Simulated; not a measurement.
F:
```cif
data_F4
_chemical_formula_sum 'F4'
_space_group_name_H-M_alt 'P 1'
_space_group_IT_number 1
_cell_length_a 3.36779
_cell_length_b 3.36779
_cell_length_c 6.76313
_cell_angle_alpha 87.582
_cell_angle_beta 92.418
_cell_angle_gamma 115.121
loop_
_space_group_symop_operation_xyz
  'x, y, z'
loop_
_atom_site_label
_atom_site_type_symbol
_atom_site_fract_x
_atom_site_fract_y
_atom_site_fract_z
_atom_site_occupancy
F1 F 0.91457 0.40953 0.59376 1
F2 F 0.08543 0.59047 0.40624 1
F3 F 0.40953 0.91457 0.90624 1
F4 F 0.59047 0.08543 0.09376 1
```

Relaxed with PBE+D3(BJ).

Q: Which orbitals make up the states near the band edges in DFT-PBE+D3(BJ) with PAW potentials?

A: Top 1 eV of the valence band: F 2p 100 %. Bottom 1 eV of the conduction band: F 2p 95 %. Projections are on Löwdin-orthogonalised atomic valence shells; empty p or d shells of many metals are not among them.

Q: Tabulate the density of states.

A: States/eV per cell of 4 atoms, in 0.25 eV bins, energy from the valence-band maximum.

```tsv
E (eV)	total	F 2p	F 2s
-6.60	0.00	0.00	0.00
-6.35	2.94	2.69	0.23
-6.10	9.85	8.95	0.81
-5.85	3.21	2.89	0.29
-5.60	0.00	0.00	0.00
-5.35	0.00	0.00	0.00
-5.10	0.00	0.00	0.00
-4.85	0.00	0.00	0.00
-4.60	0.00	0.00	0.00
-4.35	0.00	0.00	0.00
-4.10	0.02	0.02	0.00
-3.85	5.27	5.25	0.01
-3.60	9.95	9.92	0.01
-3.35	15.64	15.61	0.01
-3.10	1.12	1.12	0.00
-2.85	0.00	0.00	0.00
-2.60	0.00	0.00	0.00
-2.35	0.00	0.00	0.00
-2.10	0.00	0.00	0.00
-1.85	0.00	0.00	0.00
-1.60	0.00	0.00	0.00
-1.35	0.00	0.00	0.00
-1.10	0.00	0.00	0.00
-0.85	0.00	0.00	0.00
-0.60	0.00	0.00	0.00
-0.35	9.09	9.08	0.00
-0.10	22.91	22.89	0.01
0.15	0.00	0.00	0.00
0.40	0.00	0.00	0.00
0.65	0.00	0.00	0.00
0.90	0.00	0.00	0.00
1.15	0.00	0.00	0.00
1.40	0.00	0.00	0.00
1.65	0.00	0.00	0.00
1.90	0.00	0.00	0.00
2.15	0.00	0.00	0.00
2.40	0.00	0.00	0.00
2.65	0.00	0.00	0.00
2.90	0.00	0.00	0.00
3.15	1.97	1.86	0.10
3.40	8.37	7.95	0.39
3.65	5.65	5.40	0.23
3.90	0.00	0.00	0.00
4.15	0.00	0.00	0.00
4.40	0.00	0.00	0.00
4.65	0.00	0.00	0.00
4.90	0.00	0.00	0.00
5.15	0.00	0.00	0.00
5.40	0.00	0.00	0.00
5.65	0.00	0.00	0.00
5.90	0.00	0.00	0.00
6.15	0.00	0.00	0.00
6.40	0.00	0.00	0.00
6.65	0.00	0.00	0.00
6.90	0.00	0.00	0.00
7.15	0.00	0.00	0.00
7.40	0.00	0.00	0.00
7.65	0.00	0.00	0.00
7.90	0.00	0.00	0.00
```

Space group C2/c. Symmetry was held in the PBE+D3(BJ) relaxation. The substance is a gas or liquid at ambient conditions; this is its low-temperature solid.

Potentials: the later of the program's two PAW sets.
